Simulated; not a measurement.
ZrTa (CsCl type, Pm-3m) at seven volumes, PBEsol in a plane-wave PAW code, scaled uniformly. One row is withheld.

```
V (Å³/atom)  P (GPa)
-----------  -------
17.830         15.06
18.418          9.36
19.006          4.38
19.594          0.00
20.182             ?
20.769         -7.35
21.357        -10.40
```

Task: Fit the shown pressures and predict the withheld one.

Result: Third-order Birch–Murnaghan: P = (3/2)B₀(x^(7/2) − x^(5/2))[1 + (3/4)(B′ − 4)(x − 1)] with x = (V₀/V)^(2/3). Least squares on the six rows gives V₀ = 19.591 Å³/atom, B₀ = 138.1 GPa, B′ = 3.14. At V = 20.182, x = 0.9804 and P = -3.92 GPa. The run itself gave -3.89 GPa.

The start of the workflow was typed in or built on a structure type; neither database checked (COD, Materials Project) lists it. It is a hypothetical compound. Symmetry was held in the PBEsol relaxation; whether a distortion lowers the energy is not shown. The run is not spin-polarised. Its formation energy is positive at this level, so without thermal effects it is unstable against separation into the elements. Scalar-relativistic: spin–orbit coupling is off unless named, which matters more the heavier the elements.

Potentials: the earlier of the program's two PAW sets. The files were generated under PBE; for other functionals the program regenerates the frozen cores, and for LDA and PBEsol the local potential too.
